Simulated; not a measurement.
CsLaS$_{2}$ in space group R-3m (No. 166; Cs on 3a, La on 3b, S on 6c) at seven volumes, r²SCAN (plane waves, PAW), shape and atoms relaxed at each. One row is withheld.

```tsv
V (Å³/atom)	P (GPa)	gap on the k-mesh (eV)
29.955	4.60	2.69
30.942	2.79	2.76
31.930	?	?
32.917	0.00	2.84
33.905	-1.09	2.88
34.892	-2.00	2.90
35.880	-2.77	2.92
```

### Question
Fit the shown pressures and predict the withheld one.

### Answer
Third-order Birch–Murnaghan: P = (3/2)B₀(x^(7/2) − x^(5/2))[1 + (3/4)(B′ − 4)(x − 1)] with x = (V₀/V)^(2/3). Least squares on the six rows gives V₀ = 32.912 Å³/atom, B₀ = 39.20 GPa, B′ = 4.65. At V = 31.930, x = 1.0204 and P = 1.27 GPa. The run itself gave 1.27 GPa.

### Question
Do the same for the gap.

### Answer
A parabola in y = ln(V/V₀) gives E_g = 2.84 + (1.2)y + (-4)y² eV; at y = -0.0303 that is 2.80 eV. The run gave 2.80 eV.

The workflow started from a Materials Project entry (that database holds measured and hypothetical structures alike); the Crystallography Open Database copy checked does not list it. Its standing as an ambient phase is unchecked. The cell was relaxed with r²SCAN under the symmetry of its start; its stability against distortions is not shown here. Spin–orbit coupling is left out wherever it is not named.

Potentials: the later of the program's two PAW sets.
